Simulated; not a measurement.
An input for a plane-wave PAW code:

```yaml
crystal:
  lattice:
    - [4.194052626, 0.0, 0.0]
    - [-2.097026313, 3.6321561189, 0.0]
    - [0.0, 0.0, 4.0913708295]
  atoms:
    - { symbol: Th, position: [0.0, 0.0, 0.0] }
    - { symbol: Ru, position: [0.3333333333, 0.6666666667, 0.5] }
    - { symbol: Ru, position: [0.6666666667, 0.3333333333, 0.5] }
basis:
  ecutwfc: 420
  ecutrho_ratio: 4
kpoints:
  mp_grid: { grid: [6, 6, 4] }
hamiltonian:
  xc: pbesol
scf:
  occupations: { method: gaussian, width: 0.05 }
output:
  forces: true
  stress: true
  eigenvalues: true
relax:
  f_tol: 0.04
  max_steps: 40
  cell: { stress_tol: 0.4, fix: [volume] }
```

The start was a prototype's sites filled with these elements. The Crystallography Open Database lists the compound in space group Fd-3m, so this is a trial structure.

Before reading the output: what should come out?

Energy lowered by 3.8 meV/atom, pressure -0.8 GPa, gap on the mesh zero (metallic) (PBEsol, scalar-relativistic).

What the program printed, in part:

```
Pseudopotentials: kind: paw
Pseudopotential: Th, paw, valence charge 12, recommended cutoff 420 eV (normal), Th.paw
Pseudopotential: Ru, paw, valence charge 16, recommended cutoff 420 eV (normal), Ru.paw
Crystal: 3 atoms, lattice volume = 62.326 Å³
Basis set: ecut = 420 eV, 1195 PW (Γ), exchange–correlation on 60×60×60 points (8 copies of the dense FFT grid, shifted against one another)
Bands: 27, of which v1, the nominal top of the filled ones, is band 22 counted from 1 (21 counted from 0)
Symmetry: 24 space group operations
Space group: P6/mmm (ITA 191), of the structure as read, at distance tolerance 4.0e-5 Å
k-points: 21 of 144
Initial density: superposition of atomic densities (neutral atoms: chi_scale 0, normalization atom), corrected by the library's trained network
Initial wavefunctions: pseudopotential atomic-orbital guess
Functional: x = pbesol(κ = 0.804, μ = 0.12346), c = pbesol(β = 0.046)
```

SCF trace (energy estimate counted from the last row; the run made several SCF loops, for ionic steps, more bands or searches for a lower state, numbered loop.iteration):
```tsv
iteration	ΔE (eV)	density residual (eV)
1.1	-0.014	1.32e-1
1.2	0.007	1.89e-2
1.3	0.011	2.57e-3
1.4	0.011	2.94e-4
1.5	0.011	1.60e-5
1.6	0.011	2.80e-6
1.7	0.011	6.11e-8
2.1	1.0e-03	2.08e-3
2.2	1.4e-03	4.44e-4
2.3	1.4e-03	4.42e-5
2.4	1.4e-03	3.19e-6
2.5	1.4e-03	4.20e-7
2.6	1.4e-03	3.46e-8
…	…	…
4.4	0.000	5.14e-11
4.5	0.000	6.00e-12
4.6	0.000	5.59e-13
4.7	0.000	3.06e-14
```

```
SCF converged after 7 iterations
Free energy (F): -24689.180451 eV
E sigma→0 (E₀):  -24689.175440 eV
Entropy (-TS):   -0.010024 eV (-3.341 meV/atom)
Fermi energy:    17.781291 eV
--- Per-component energies (eV) ---
  E_band       = -243.262995
  E_kinetic    = 1258.076322
  E_local      = -4049.219505  (includes V_loc(G=0)·N_el)
  E_nonlocal   = 853.171143
  E_hartree    = 1422.652392
  E_xc         = -764.791670
  E_vxc        = -654.913386  (∫ρ·V_xc dr)
  E_paw        = -18674.605988  (= ΣΔE_a)
  E_vpaw       = -495.681980  (= ΣTr[D̂ρ^β])
  E_aug_tail   = -0.000371  (compensation charges beyond the density's cutoff)
  E_ewald      = -4735.096670
  E_core_change = 0.643921  (= ΣΔE_core)
  E_smearing   = -0.010024  (= −TS)
--- Forces (eV/Å), atoms counted from 1 ---
  atom   1  Th     0.00000000     0.00000000     0.00000000
  atom   2  Ru     0.00000000     0.00000000     0.00000000
  atom   3  Ru     0.00000000     0.00000000     0.00000000
--- Stress (GPa, compression-positive) ---
       -0.816139       0.000000       0.000000
        0.000000      -0.816139       0.000000
        0.000000       0.000000      -0.856831
  P = ⅓ Tr σ = -0.8297 GPa (-8.297 kbar)
--- Relaxed structure (3 steps of the walk, 3 accepted, 1 SCFs on fresh bases) ---
  F+E_penalty+E_count = -24689.18045133 eV   max|allowed force component| = 2.082e-17 eV/Å   (the final SCF, on the basis selected at the relaxed cell)
  cell:  # Å, volume = 62.3257 Å³
    - [4.22650, 0.0, 0.0]
    - [-2.11325, 3.66026, 0.0]
    - [0.0, 0.0, 4.02879]
  atoms:
    - { symbol: Th, position: [0.00000, 0.00000, 0.0] }
    - { symbol: Ru, position: [0.33333, 0.66667, 0.5] }
    - { symbol: Ru, position: [0.66667, 0.33333, 0.5] }
```

Absolute energies hang on the potentials; compare differences alone.

Spin–orbit coupling, which matters for such heavy elements, is left out. The k-mesh is coarse, so small energy differences aren't converged.

Wall times with 3 atoms in the input: PBEsol fixed-volume relaxation, 4.4 s; PBEsol single point, 7 s. They ran on 4 threads (processor not recorded). This isn't a like-for-like benchmark. The program was a development build.
